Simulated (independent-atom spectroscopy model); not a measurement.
La₂O₃: electron backscattering and penetration

Material: La₂O₃, density 6.61 g/cm³ (from a cell in the Crystallography Open Database). Monte Carlo simulation with 6000 electron tracks, free-atom Dirac elastic cross sections and the Joy-Luo stopping power; no straggling, secondaries or channelling.

Beam tilt 45° from the normal.

| beam (keV) | backscatter coefficient | mean exit energy / beam energy | depth holding 99 % of tracks (nm) | median deposition depth (nm) | radius holding 90 % of exits (nm) |
| --- | --- | --- | --- | --- | --- |
| 2 | 0.43 | 0.72 | 42 | 10 | 23 |
| 25 | 0.49 | 0.77 | 2000 | 540 | 1100 |
| 50 | 0.49 | 0.78 | 6100 | 1700 | 3500 |

Run: 1.9 s of CPU time on 1 thread of Intel(R) Xeon(R) Processor @ 2.60GHz (shared host), peak memory 0.87 GiB.
